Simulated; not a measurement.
Input:

FeS$_{2}$:
```cif
data_Fe4S8
_chemical_formula_sum 'Fe4 S8'
_space_group_name_H-M_alt 'P 1'
_space_group_IT_number 1
_cell_length_a 5.32368
_cell_length_b 5.32368
_cell_length_c 5.32368
_cell_angle_alpha 90.000
_cell_angle_beta 90.000
_cell_angle_gamma 90.000
loop_
_space_group_symop_operation_xyz
  'x, y, z'
loop_
_atom_site_label
_atom_site_type_symbol
_atom_site_fract_x
_atom_site_fract_y
_atom_site_fract_z
_atom_site_occupancy
Fe1 Fe 0.00000 0.00000 0.00000 1
Fe2 Fe 0.50000 0.00000 0.50000 1
Fe3 Fe 0.50000 0.50000 0.00000 1
Fe4 Fe 0.00000 0.50000 0.50000 1
S1 S 0.38169 0.38169 0.38169 1
S2 S 0.11831 0.61831 0.88169 1
S3 S 0.88169 0.11831 0.61831 1
S4 S 0.61831 0.88169 0.11831 1
S5 S 0.61831 0.61831 0.61831 1
S6 S 0.88169 0.38169 0.11831 1
S7 S 0.11831 0.88169 0.38169 1
S8 S 0.38169 0.11831 0.88169 1
```

This is the PBEsol-relaxed structure.

Q: All from PBEsol in a plane-wave PAW code, unless another level is named. Estimate the electronic dielectric constant ε∞ (DFPT).

A: 20.5.

Q: Next, the static dielectric constant ε0 (ions relaxed, cell fixed)?

A: 28.0.

Q: And the Born charges (a third of the trace)?

A: Fe -5.22, S +2.61 e.

Space group Pa-3. The cell was relaxed with PBEsol under the symmetry of its start; of distortions, only those at the zone centre were tested. The workflow began spin-polarised and lost its moments.

Potentials: the later of the program's two PAW sets.
